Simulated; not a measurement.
LaBi (rock salt)

```
CELL_PARAMETERS angstrom
      0.00000     3.33041     3.33041
      3.33041     0.00000     3.33041
      3.33041     3.33041     0.00000
ATOMIC_POSITIONS crystal
  La 0.50000 0.50000 0.50000
  Bi 0.00000 0.00000 0.00000
```

The slice is a {110} plane (indices of the conventional cell) through the point (0.500, 0.500, 0.500) (fractional), spanned by u = [100] and v = [1 -1 -1] in vectors of this cell: u (4.71 Å) and v (6.66 Å, at 90° to u). It covers one period; positions are fractions (u, v).

Calculation: PBE (plane waves to 420 eV, PAW, scalar-relativistic). k mesh 12×12×12. Near the nuclei the fields are pseudised (PAW); where an atom keeps semicore shells as valence, they peak there. LaBi is run without spin polarisation. LaBi was relaxed with its symmetry unable to fall. Spin-orbit coupling is left out, though Bi is heavy.

Q: What is the ELF at the density minimum of the shortest La–Bi line in this plane (3.33 Å)?

A: 0.2.

Q: What is the valence density on the shortest La–Bi line in this plane (3.33 Å), at its minimum between the atoms?

A: 0.18 e/Å³.

Q: Predict the map of the electrostatic potential energy of an electron, from the cell's mean on the slice.

A: 
```
|xxxxxxxxxx0000114466888888886644110000xxxxxxxx|
|xxxxxxxxxx0000225577888888887755220000xxxxxxxx|
|xxxxxxxx00000033557788999988775533000000xxxxxx|
|xxxxxx000000114466888899998888664411000000xxxx|
|0000000000114466778899999999887766441100000000|
|0000000022445577889999999999998877554422000000|
|1111223344667788889999999999998888776644332211|
|3344445566778888999999999999999988887766554444|
|3333445566778899999999999999999999887766554433|
|0000113355778899999999999999999999887755331100|
|0000000022557788999999999999999988775522000000|
|xxxxxx000022668888999999999999888866220000xxxx|
|xxxxxxxx00004477888899999999888877440000xxxxxx|
|xxxxxxxxxx0022667788888888888877662200xxxxxxxx|
|xxxxxxxxxx0000557788888888888877550000xxxxxxxx|
|xxxxxxxxxx0000557788888888888877550000xxxxxxxx|
|xxxxxxxxxx0000557788888888888877550000xxxxxxxx|
|xxxxxxxxxx0022667788888888888877662200xxxxxxxx|
|xxxxxxxx00004477888899999999888877440000xxxxxx|
|xxxxxx000022668888999999999999888866220000xxxx|
|0000000022557788999999999999999988775522000000|
|0000113355778899999999999999999999887755331100|
|3333445566778899999999999999999999887766554433|
|3344445566778888999999999999999988887766554444|
|1111223344667788889999999999998888776644332211|
|0000000022445577889999999999998877554422000000|
|0000000000114466778899999999887766441100000000|
|xxxxxx000000114466888899998888664411000000xxxx|
|xxxxxxxx00000033557788999988775533000000xxxxxx|
|xxxxxxxxxx0000225577888888887755220000xxxxxxxx|
|xxxxxxxxxx0000114466888888886644110000xxxxxxxx|
|xxxxxxxxxx0000004466888888886644000000xxxxxxxx|
```
Scale: ten equal steps from 1.00 (start of '0') to 9.17 (end of '9'), in the order '0123456789'. Values: electrostatic potential energy of an electron, from the cell's mean, in eV. The map has 23 points along u (two characters each, u = 0 at the left) and 32 along v (v = 0 in the bottom row). Points within 1 Å of a nucleus are blanked (x), as the pseudised field means little there. Values under 1 eV are set to 1. The zero, the cell's mean, hangs on the PAW cores.
